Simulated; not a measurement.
**Question.** Monolayer ScP4Si2 (MA2Z4 (octahedral core, outer Z over the far inner Z)-type, P-3m1 in the vacuum cell, 7 atoms) is relaxed with r²SCAN+D4 (plane waves, PAW). What in-plane lattice and thickness result?

**Answer.** a = 3.566 Å; 9.50 Å between the outermost nuclei.

Electronic character: metallic. Work function: 5.83 eV. Bader charges: P -1.48 to -1.41, Si +2.08, Sc +1.62 e.

The layer was typed in or built on a layer type; whether it exists free-standing was not checked. The cell was relaxed with r²SCAN+D4 under the symmetry of its start; its stability against distortions is not shown here. The workflow began spin-polarised and lost its moments. The cell computed holds one Sc atom, so no antiferromagnetic order between Sc atoms was within reach.

Potentials: the later of the program's two PAW sets.
